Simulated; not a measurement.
TaRu:
```
TaRu
1.0
    3.17326     0.00000     0.00000
    0.00000     3.17326     0.00000
    0.00000     0.00000     3.17326
Ta Ru
1 1
Direct
  0.50000   0.50000   0.50000
  0.00000   0.00000   0.00000
```

Relaxed with PBE. Special points in fractions of this cell's reciprocal vectors: Γ (0.000, 0.000, 0.000); X (0.000, 0.500, 0.000); M (0.500, 0.500, 0.000); R (0.500, 0.500, 0.500).

Task: List the band energies nearest the Fermi level at these points for DFT-PBE with spin–orbit coupling with PAW potentials.

Result: In eV from the Fermi level; about four levels below and three above (degenerate sets whole), none deeper than 8.9 eV; points with the same levels are listed once.

```tsv
k	below	above
Γ	-2.49 -2.49 -2.49 -2.49 -2.24 -2.24	1.00 1.00 1.00 1.00
X	-1.40 -1.40 -0.20 -0.20	0.12 0.12 0.81 0.81
M	-4.09 -4.09 -0.38 -0.38	0.08 0.08 0.11 0.11
R	-0.29 -0.29 -0.29 -0.29	4.28 4.28 4.28 4.28
```

Space group Pm-3m (CsCl type). The first step of the workflow began from a Materials Project structure, measured or hypothetical; the Crystallography Open Database files this formula in space group No. 221, but the cells were not matched. Its standing as an ambient phase is unchecked. Symmetry was held in the PBE relaxation. At this level the phase is mechanically unstable. The run is not spin-polarised.

Potentials: the later of the program's two PAW sets.
